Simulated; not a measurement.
Consider the following.

GaRu$_{3}$C:
```xyz
5
Lattice="3.9778 0.0000 0.0000 0.0000 3.9778 0.0000 0.0000 0.0000 3.9778" Properties=species:S:1:pos:R:3 pbc="T T T"
Ga     0.0000     0.0000     0.0000
Ru     0.0000     1.9889     1.9889
Ru     1.9889     0.0000     1.9889
Ru     1.9889     1.9889     0.0000
C      1.9889     1.9889     1.9889
```

This is the PBEsol-relaxed structure.

All from DFT-PBEsol with PAW potentials, unless another level is named. Estimate the electronic character.

metallic (no gap).

Next, the density of states at the Fermi level?

1.1 states/eV per atom (mean over ±0.08 eV).

Give the formation energy from the elements (no fitted shifts).

0.056 eV/atom.

What about the gap with spin–orbit coupling?

none (metallic).

Space group Pm-3m (anti-perovskite). The start of the workflow was typed in or built on a structure type; neither database checked (COD, Materials Project) lists it. Its standing as an ambient phase is unchecked. Symmetry was held in the PBEsol relaxation; phonons show weakly imaginary modes. The run is not spin-polarised. The references are the lowest solids computed at this level, not always the standard phases. Spin–orbit coupling is left out wherever it is not named.

Potentials: the earlier of the program's two PAW sets. The files were generated under PBE; for other functionals the program regenerates the frozen cores, and for LDA and PBEsol the local potential too.
